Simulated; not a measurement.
Values for one crystal, relaxed and computed with r²SCAN in a plane-wave PAW code; other levels are named.

- Volume per atom: 8.17 Å³
- Electronic character: metallic (no gap)
- Pressure derivative B′: 4.6
- Density of states at the Fermi level: 0.12 states/eV per atom (mean over ±0.08 eV)
- Hill bulk and shear moduli: 265 and 250 GPa
- Formation energy from the elements (no fitted shifts): 0.53 eV/atom
- Elastic constants (relaxed ions, GPa): C11 = 439, C12 = 177, C44 = 386

Which of these materials gives this?
A. YSi2Ni2, I4/mmm (Y on 2a, Si on 4e, Ni on 4d)
B. YCoSi2, Cmcm (Y on 4c, Co on 4c, Si on 4c, Si on 4c)
C. SiC, rock salt
D. LaGaSi, I4_1md (La on 4a, Ga on 4a, Si on 4a)

C, SiC, rock salt

Space group Fm-3m (rock salt). This is a known high-pressure phase of the composition, computed here at zero pressure and temperature. The cell was relaxed with r²SCAN under the symmetry of its start; whether a distortion lowers the energy is not shown. Its formation energy is positive at this level, so at zero pressure this phase is unstable against separation into the elements. As this level gives no gap, shear constants depend on the k-mesh and smearing (Fermi–Dirac, 0.1 eV here). The references are silicon in the diamond structure and graphite.

Potentials: the earlier of the program's two PAW sets. The files were generated under PBE; for other functionals the program regenerates the frozen cores, and for LDA and PBEsol the local potential too.
